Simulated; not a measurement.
According to DFT-r²SCAN with PAW potentials, Ca₃SnO in the anti-perovskite structure (Pm-3m) relaxes to a = 4.817 Å. Sn has 12 nearest neighbours from 3.41 Å (cuboctahedral); O has 6 nearest neighbours from 2.41 Å (octahedral). Its formation energy from the elements is -1.80 eV/atom, with no fitted shifts.

It is gapped at this level: 0.14 eV (direct). The valence maximum lies at Γ and the conduction minimum at Γ.

The workflow started from a Materials Project entry (that database holds measured and hypothetical structures alike); the Crystallography Open Database files this formula in space group No. 221, but the cells were not matched. Its standing as an ambient phase is unchecked. Symmetry was held in the r²SCAN relaxation; whether a distortion lowers the energy is not shown. The references are the lowest solids computed at this level, not always the standard phases (solids in place of the gases). Spin–orbit coupling is left out wherever it is not named.

Potentials: the later of the program's two PAW sets.
